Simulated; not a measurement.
# ScZn2Ge2: what a change of kpoints.mp_grid.kspacing, scf.max_iter does

All numbers are calculated (PBE, no spin polarisation, no spin-orbit coupling; PAW set soft_2, 420 eV, k-mesh 4×4×4), not measured. These are the settings of the reference run.

Cell:

```
cell
1.0
     5.8192   -1.9397   -6.0094
     1.9397    5.8192    6.0094
    -1.9397   -5.8192    6.0094
Sc Ge Zn
5 10 10
Direct
  0.0000 0.0000 0.0000
  0.2000 0.8000 0.4000
  0.6000 0.4000 0.2000
  0.8000 0.2000 0.6000
  0.4000 0.6000 0.8000
  0.8000 0.8048 0.2048
  0.0000 0.6048 0.6048
  0.4000 0.2048 0.4048
  0.6000 0.0048 0.8048
  0.2000 0.4048 0.0048
  0.8000 0.5952 0.9952
  0.0000 0.3952 0.3952
  0.4000 0.9952 0.1952
  0.6000 0.7952 0.5952
  0.2000 0.1952 0.7952
  0.1000 0.6500 0.9500
  0.3000 0.4500 0.3500
  0.7000 0.0500 0.1500
  0.9000 0.8500 0.5500
  0.5000 0.2500 0.7500
  0.7000 0.5500 0.6500
  0.9000 0.3500 0.0500
  0.3000 0.9500 0.8500
  0.5000 0.7500 0.2500
  0.1000 0.1500 0.4500
```

The reference run of this cell is solved again as a single point with these keys changed:

| key | reference run | changed run |
| --- | --- | --- |
| kpoints.mp_grid.kspacing | not typed | 0.3 |
| scf.max_iter | not typed | 75 |

Question: Does this change matter?

Answer: It is refused before the calculation starts. Message: Error: invalid value for `kpoints.mp_grid.kspacing`: mutually exclusive with `grid` — set one or the other
